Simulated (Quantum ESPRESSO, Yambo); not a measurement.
A free-standing CdBr2 monolayer (symmetry P-3m1, slab cell 16.1 Å high) has a direct PBEsol gap at Γ (PBEsol (pw.x of Quantum ESPRESSO, ONCV potentials, with spin-orbit coupling)). One step of 0.1142 1/Å from Γ towards M, the lowest conduction band rises by 0.1349 eV and the highest valence band falls by 0.0641 eV. Yambo's RPA (12×12×1 mesh) gives an in-plane polarisability α = 1.58 Å.

Question: Estimate the masses and the exciton binding energy from the screened two-dimensional hydrogen model, E_b = 8μ/(1 + √(1 + 32παμ/3))² in atomic units.

Answer: With ΔE = ħ²k²/2m and ħ²/2m0 = 3.810 eV Å²: m_e = 3.810 × 0.1142² / 0.1349 = 0.368 m0, m_h = 0.775 m0, so μ = m_e m_h/(m_e + m_h) = 0.250 m0. α = 3.0 bohr, 32παμ/3 = 25.0, and E_b = 0.0537 Ha = 1.46 eV. One finite step overestimates masses where bands are non-parabolic, and one direction stands for all. Convergence of the RPA response with its 12×12×1 mesh was not tested. 

Geometry relaxed with PBEsol; primitive cell a = 3.9701 Å, b = 3.9701 Å, c = 16.1000 Å, α = 90.00°, β = 90.00°, γ = 120.00°.

This is a model layer cut from the bulk structure; whether it is stable on its own was not checked.
